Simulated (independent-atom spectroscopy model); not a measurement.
**Angle-resolved photoemission from 8 nm Si₃N₄ on SiO₂**

Calculated: angle-resolved photoelectron peak ratio of a uniform film on a substrate, with effective attenuation lengths from TPP-2M inelastic mean free paths (nominal band gaps) corrected for elastic scattering by the single-scattering albedo, Dirac-Hartree-Slater cross sections, magic-angle geometry in the dipole approximation. Angles are from the surface normal. Film Si₃N₄ (2.84 g/cm³) on SiO₂ (2.2 g/cm³), photon energy 1486.7 eV, peaks N 1s (film) and O 1s (substrate).

Attenuation lengths: 2.34 nm for the film peak in the film, 2.10 nm for the substrate peak in the film and 2.59 nm in the substrate.

The ratio is R = R∞·[1 − exp(−d/(L_f cos θ))]/exp(−d/(L_s cos θ)), with L_f and L_s the first two lengths and R∞ = 0.6151 the ratio of the bulk signals, which holds the third.

| emission angle (°) | film/substrate ratio |
| --- | --- |
| 0 | 27.0 |
| 10 | 28.7 |
| 20 | 34.7 |
| 30 | 49.4 |
| 40 | 88.5 |
| 45 | 135 |
| 50 | 232 |
